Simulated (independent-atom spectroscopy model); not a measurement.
Computed as the mass-weighted sum of elemental attenuation coefficients from the Elam tables. Densities come from database cells, mostly DFT-relaxed, and some compounds are hypothetical. Photon energy 15 keV.

Task: Order these materials by μ/ρ (cm²/g), smallest first.
A. SrCuGe (5.324 g/cm³)
B. Y₃Si₂Rh₂ (6.175 g/cm³)
C. Cs₂RbPdF₆ (4.415 g/cm³)
D. Zr₂CN (6.873 g/cm³)
E. Na₂ZnCl₄ (2.423 g/cm³)
F. BaMg₂Sb₂ (4.469 g/cm³)

Result: D (21.68), B (26.28), E (31.81), C (38.66), F (48.93), A (58.86).
